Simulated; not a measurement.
Data sheet: NbB2 (DFT)

NbB2:
Space group I4/mmm (No. 139); a = b = 3.232 Å, c = 6.110 Å, α = β = γ = 90.00°

```json
[
 {"atom": "Nb", "site": "2a", "symmetry": "4/mmm", "x": "0.0000", "y": "0.0000", "z": "0.0000"},
 {"atom": "B", "site": "4e", "symmetry": "4mm", "x": "0.0000", "y": "0.0000", "z": "0.3695"}
]
```
(The calculation used a cell of 3 atoms; values per cell refer to that cell.)

Space group I4/mmm (No. 139), MoSi2 or CaC2 type; conventional cell a = 3.232 Å, b = 3.232 Å, c = 6.110 Å, α = 90.00°, β = 90.00°, γ = 90.00°.

Method: DFT-PBEsol with PAW potentials. Structure relaxed to zero pressure with the same functional. Other levels are named where they apply.

Cell and energy:

```yaml
volume_per_atom: 10.64 Å³
density: 5.96 g/cm³
Formation energy from the elements (no fitted shifts): 0.19 eV/atom
```

Electronic structure:

```yaml
electronic_character: metallic (no gap)
Density of states at the Fermi level: 0.39 states/eV per atom (mean over ±0.08 eV)
Gap with spin–orbit coupling: none (metallic)
```

Mechanics:

```yaml
Bulk modulus (Birch–Murnaghan fit): 214 GPa
Pressure derivative B′: 4.0
```

Phonons:

```yaml
highest_zone_centre_frequency: 1080 cm^-1
zone_centre_stability: no imaginary mode at Γ
```

A made-up cell: these elements were put on the sites of a structure type; neither database checked (COD, Materials Project) lists it. COD files the formula under space group No. 191, so this cell is another polymorph or a model. Whether it is the stable phase at ambient conditions was not checked. The cell was relaxed with PBEsol under the symmetry of its start. No spin polarisation was allowed. As this level gives no gap, phonon frequencies hold no LO–TO term and depend on the k-mesh and smearing (Fermi–Dirac, 0.1 eV here). The references are the lowest solids computed at this level, not always the standard phases. Spin–orbit coupling is left out wherever it is not named.

Potentials: the earlier of the program's two PAW sets. The files were generated under PBE; for other functionals the program regenerates the frozen cores, and for LDA and PBEsol the local potential too.
